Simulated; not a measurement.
# H in TePtSe

Method: DFT PBE+D3(BJ), scalar-relativistic, plane waves, PAW.

Plane waves to 420 eV, a k mesh through Γ of 12×12×8 on the computed 3-atom cell and Gaussian smearing (0.10 eV); no spin polarisation for the host; each changed cell takes a mesh and smearing chosen by its own gap and starts from the host's moments or customary ones, or runs without spin. Cells and atoms are relaxed to the nearest stationary point that keeps the symmetry of their start (forces under 0.02 to 0.04 eV/Å, stress under 0.1 to 0.2 GPa); energies are at zero smearing, without zero-point or thermal terms.

Relaxed host (gap on the mesh 0 eV):

```xyz
3
Lattice="3.9240 0.0000 0.0000 -1.9620 3.3983 0.0000 0.0000 0.0000 4.9135" Properties=species:S:1:pos:R:3 pbc="T T T"
Te    0.0000    0.0000    1.3430
Pt    0.0000    2.2655    4.8679
Se    1.9620    1.1328    3.6161
```

Cases: (1) 1 H in a 1×1×1 repeat of the cell, at (0.000 0.000 0.778) in fractions of that repeat, 2.27 Å from the nearest atom of the relaxed host; (2) 1 H in a 2×2×1 repeat of the cell, at (0.000 0.000 0.778) in fractions of that repeat, 2.27 Å from the nearest atom of the relaxed host.

Q: Give the energy per H taken from half an H2 molecule (negative: uptake is favourable), the swelling and the final surroundings.

A:
```tsv
case	formula	energy per H (eV)	ΔV (%)	principal strains (%)	nearest host atoms of the first H	gap (eV)
1	TeHPtSe	1.25	+12.2	+5.7 +3.1 +3.1	1 (Te) from 1.75 Å	0
2	Te4HPt4Se4	1.25	+2.5	+0.9 +0.9 +0.7	1 (Te) from 1.73 Å	0
```

Each ion keeps what symmetry its start has, so a lower place off a symmetric site can be missed, above all for H.

Relaxed structure of case 1, the lowest per ion:

```xyz
4
Lattice="4.0438 0.0000 0.0000 -2.0219 3.5021 0.0000 0.0000 0.0000 5.1933" Properties=species:S:1:pos:R:3 pbc="T T T"
Te   -2.0219    3.5021    1.5119
Pt    0.0000    2.3347    5.4620
Se    2.0219    1.1674    4.1895
H     0.0000    0.0000    3.2623
```

Spin-orbit coupling is left out. Spin polarisation was left out, and a magnetic state may lie lower.

Cost: 3 runs of about 7.9 core-minutes in all, on AMD EPYC 9R14 (Zen 4) (shared hosts).